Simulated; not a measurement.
How much do the gradients of BiTe depend on the method?

Cell: a COD entry whose atoms were relaxed with PBE, the cell held.

```cif
data_BiTe
_symmetry_space_group_name_H-M 'P-3m1'
_symmetry_Int_Tables_number 164
_cell_length_a 4.4230
_cell_length_b 4.4230
_cell_length_c 24.0020
_cell_angle_alpha 90.000
_cell_angle_beta 90.000
_cell_angle_gamma 120.000
loop_
_atom_site_label
_atom_site_type_symbol
_atom_site_symmetry_multiplicity
_atom_site_Wyckoff_symbol
_atom_site_fract_x
_atom_site_fract_y
_atom_site_fract_z
Bi1 Bi 2 c 0.0000 0.0000 0.1248
Bi3 Bi 2 d 0.3333 0.6667 0.2917
Bi5 Bi 2 d 0.6667 0.3333 0.4649
Te7 Te 2 d 0.3333 0.6667 0.0536
Te9 Te 2 d 0.6667 0.3333 0.2088
Te11 Te 2 c 0.0000 0.0000 0.3638
```

One atom of each set is listed.

First run. Computed with an electronic-structure code: DFT, PBE, plane waves and PAW, scalar-relativistic, 420 eV cutoff, Γ-centred 9×9×2 k-points, Fermi–Dirac smearing 0.05 eV.

| site | V_zz (10²¹ V/m²) | η |
| --- | --- | --- |
| Bi1 | 0.44 | 0.00 |
| Bi3 | 2.23 | 0.00 |
| Bi5 | 6.37 | 0.00 |
| Te7 | -1.69 | 0.00 |
| Te9 | 7.97 | 0.00 |
| Te11 | 0.39 | 0.00 |

Second run. The same atoms and settings, except that the functional is r2SCAN and the cutoff is 500 eV.

Task: Given the first result, estimate the second.

Result: 

| site | V_zz | η | change of V_zz |
| --- | --- | --- | --- |
| Bi1 | 0.87 | 0.00 | +0.43 |
| Bi3 | 2.79 | 0.00 | +0.56 |
| Bi5 | 4.49 | 0.00 | -1.88 |
| Te7 | -3.02 | 0.00 | -1.33 |
| Te9 | 8.03 | 0.00 | +0.06 |
| Te11 | -0.57 | 0.00 | -0.96 |

The largest change of V_zz is on Bi5, from 6.37 to 4.49. In per cent, |V_zz| changes by -30 to +25 on Bi, +1 to +79 on Te (all sites that start above 0.5). V_zz changes sign on Te11 (same axis).

Spin–orbit coupling is left out, which by the program's warning shifts gradients at and beside heavy atoms such as Bi by some per cent, and by up to a factor of two.
For the first run: With a gap of 0.13 eV under a smearing of 0.05 eV the band edges are partly filled, so small gradients can hang on the smearing and the k-mesh.
For the second run: The largest force is 0.3 eV/Å, so the atoms aren't at the calculated equilibrium and relaxing them would move these values. With a gap of 0.11 eV under a smearing of 0.05 eV the band edges are partly filled, so small gradients can hang on the smearing and the k-mesh.

Cost: of two timed runs behind this (inputs of 12 atoms), the shorter took 4.2 min of wall time and the longer 7.9 min, on one thread of Arm Neoverse V1. Launch command: `dft run input.yaml --threads 1 --pin off --max-ram 3072MiB --backend cpu --events-out ev --progress --plain --runs-dir out`. The hosts were shared, so the times are rough. The program was a development build.
